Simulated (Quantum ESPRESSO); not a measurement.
## Band energies of CdTe

```
CdTe
1.0
    4.58268     0.00000     0.00000
   -2.29134     3.96872     0.00000
    0.00000     0.00000     7.51440
Cd Te
2 2
Direct
  0.33333   0.66667   0.00031
  0.66667   0.33333   0.50031
  0.33333   0.66667   0.37469
  0.66667   0.33333   0.87469
```

PBE (stringent potentials; Quantum ESPRESSO, PseudoDojo norm-conserving, 120 Ry, no spin-orbit coupling); path ΓMKΓALHA,LM,KH; energies in eV from the valence-band maximum.

```
k (1/Å)  point  band 40  band 41  band 42  band 43  band 44  band 45  band 46  band 47
-------  -----  -------  -------  -------  -------  -------  -------  -------  -------
0.00         Γ    -0.79    -0.79    -0.07     0.00     0.00     0.80     1.65     4.55
0.23              -1.66    -1.20    -1.04    -0.23    -0.15     1.80     2.42     4.22
0.57              -3.23    -2.76    -1.69    -1.03    -0.64     2.51     2.69     4.30
0.79         M    -3.77    -2.69    -1.85    -1.42    -0.78     2.46     2.69     4.11
0.91              -3.77    -2.68    -1.99    -1.45    -0.96     2.74     2.92     3.99
1.25         K    -3.96    -3.01    -1.94    -1.94    -1.76     3.36     4.17     4.17
1.59              -3.15    -2.61    -2.19    -1.10    -1.00     3.18     3.70     4.08
1.93              -1.63    -1.29    -0.99    -0.23    -0.19     1.83     2.47     4.17
2.16         Γ    -0.79    -0.79    -0.07     0.00     0.00     0.80     1.65     4.55
2.27              -0.76    -0.76    -0.54    -0.03    -0.03     1.22     1.68     4.58
2.58         A    -2.74    -0.42    -0.42    -0.42    -0.42     2.04     2.04     5.01
2.88              -2.99    -1.29    -1.29    -0.76    -0.76     2.85     2.85     4.30
3.08              -3.65    -1.50    -1.50    -1.12    -1.12     2.61     2.61     4.18
3.37         L    -4.33    -1.42    -1.42    -1.37    -1.37     2.27     2.27     3.83
3.72              -4.26    -2.35    -2.35    -1.18    -1.18     2.88     2.88     4.95
3.83         H    -4.26    -2.46    -2.46    -1.16    -1.16     2.91     2.91     5.05
4.01              -4.17    -2.22    -2.22    -1.22    -1.22     2.93     2.93     4.92
4.29              -3.46    -1.46    -1.46    -1.28    -1.28     3.15     3.15     4.31
4.56              -2.81    -0.90    -0.90    -0.58    -0.58     2.57     2.57     4.45
4.74         A    -2.74    -0.42    -0.42    -0.42    -0.42     2.04     2.04     5.01
4.74         L    -4.33    -1.42    -1.42    -1.37    -1.37     2.27     2.27     3.83
5.06              -3.84    -2.57    -1.82    -1.34    -0.83     2.48     2.50     4.24
5.16         M    -3.77    -2.69    -1.85    -1.42    -0.78     2.46     2.69     4.11
5.16         K    -3.96    -3.01    -1.94    -1.94    -1.76     3.36     4.17     4.17
5.27              -4.02    -2.97    -1.83    -1.83    -1.82     3.48     3.98     3.98
5.58         H    -4.26    -2.46    -2.46    -1.16    -1.16     2.91     2.91     5.05
```

The PBE gap is direct, 0.80 eV at Γ.

Without spin-orbit coupling, band edges of such heavy elements can be off by tenths of an eV.

Geometry relaxed with PBEsol.

This is not the ordinary phase of the substance; no match was found in the copy of COD used, and its stability was not checked.
